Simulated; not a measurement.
This cell of TiPbO3 (tetragonal-perovskite type, space group P4mm) is off equilibrium:

```yaml
crystal:
  lattice:
    - [7.67810, 0.00000, 0.00000]
    - [3.83905, 3.83905, 0.00000]
    - [0.00000, 0.00000, 4.78148]
  atoms:
    - { symbol: Ti, position: [0.00000, 0.50000, 0.49106] }
    - { symbol: Ti, position: [0.50000, 0.50000, 0.47108] }
    - { symbol: Pb, position: [0.00000, 0.00000, 0.04008] }
    - { symbol: Pb, position: [0.50000, 0.00000, 0.04008] }
    - { symbol: O, position: [0.00000, 0.50000, 0.85543] }
    - { symbol: O, position: [0.50000, 0.50000, 0.83451] }
    - { symbol: O, position: [0.24865, 0.00271, 0.36994] }
    - { symbol: O, position: [0.75135, 0.99729, 0.36994] }
    - { symbol: O, position: [0.75135, 0.50000, 0.36994] }
    - { symbol: O, position: [0.24865, 0.50000, 0.36994] }
```

Level of theory: PBE (plane waves to 420 eV, PAW, scalar-relativistic). k mesh 9×9×7 (Γ-centred), Fermi-Dirac smearing 0.05 eV. Compression counts positive. Spin-orbit coupling is left out, though Pb is heavy. TiPbO3 is run without spin polarisation. TiPbO3 was relaxed with its symmetry unable to fall.

Predict the force on every atom, in eV/Å.


```json
[
 {"atom": "Ti1", "Fx": "0.000", "Fy": "0.000", "Fz": "-0.536"},
 {"atom": "Ti2", "Fx": "0.000", "Fy": "0.000", "Fz": "0.525"},
 {"atom": "Pb3", "Fx": "0.000", "Fy": "0.000", "Fz": "0.005"},
 {"atom": "Pb4", "Fx": "0.000", "Fy": "0.000", "Fz": "0.005"},
 {"atom": "O5", "Fx": "0.000", "Fy": "0.000", "Fz": "-0.190"},
 {"atom": "O6", "Fx": "0.000", "Fy": "0.000", "Fz": "0.182"},
 {"atom": "O7", "Fx": "0.000", "Fy": "-0.039", "Fz": "0.002"},
 {"atom": "O8", "Fx": "0.000", "Fy": "0.039", "Fz": "0.002"},
 {"atom": "O9", "Fx": "-0.039", "Fy": "0.000", "Fz": "0.002"},
 {"atom": "O10", "Fx": "0.039", "Fy": "0.000", "Fz": "0.002"}
]
```

(For displaced atoms, the force is minus the slope of the energy, and its curvature is a force constant, which sets phonon frequencies.)
